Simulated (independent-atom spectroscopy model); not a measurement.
ZrNbB₂: electron backscattering and penetration

Material: ZrNbB₂, density 6.8 g/cm³ (from a DFT-relaxed cell). Monte Carlo simulation with 6000 electron tracks, free-atom Dirac elastic cross sections and the Joy-Luo stopping power; no straggling, secondaries or channelling.

Beam tilt 60° from the normal.

```tsv
beam (keV)	backscatter coefficient	mean exit energy / beam energy	depth holding 99 % of tracks (nm)	median deposition depth (nm)	radius holding 90 % of exits (nm)
5	0.51	0.75	130	32	84
25	0.53	0.79	1800	470	1100
30	0.54	0.80	2400	650	1400
```

Run: 1.3 s of CPU time on 1 thread of Intel(R) Xeon(R) Processor @ 2.60GHz (shared host), peak memory 0.87 GiB.
